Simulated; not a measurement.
FeCo3 (P-6m2) at 2 levels of theory

One geometry, relaxed with PBE; plane waves with PAW potentials, scalar-relativistic. Gaps are the least over mesh and band path; pressure is positive in compression.

```
CELL_PARAMETERS angstrom
2.49643 0.00000 0.00000
-1.24821 2.16197 0.00000
0.00000 0.00000 8.21749
ATOMIC_POSITIONS crystal
Fe 0.33333 0.66667 0.00000
Co 0.33333 0.66667 0.50000
Co 0.66667 0.33333 0.25559
Co 0.66667 0.33333 0.74441
```

```
level  cutoff (eV)   k mesh  gap (eV)  pressure (GPa)  largest moment (μB)
  PBE          420  24×24×6         0             0.0                 2.43
```

Task: What comes out on the same cell with r2SCAN?

Result:
```csv
level,cutoff (eV),k mesh,gap (eV),pressure (GPa),largest moment (μB)
r2SCAN,500,24×24×6,0,-1.6,2.83
```

The state reached may not be the lowest one.

It was reached by relaxing an invented guess, and it needn't be the stable form of this composition.

Time and hardware: 3 of the runs behind this (inputs of 4 atoms) took 74 s to 4.3 min of wall time each, on 4 threads of Intel Xeon at 2.7 GHz. The hosts were shared with other jobs. The program was a development build.
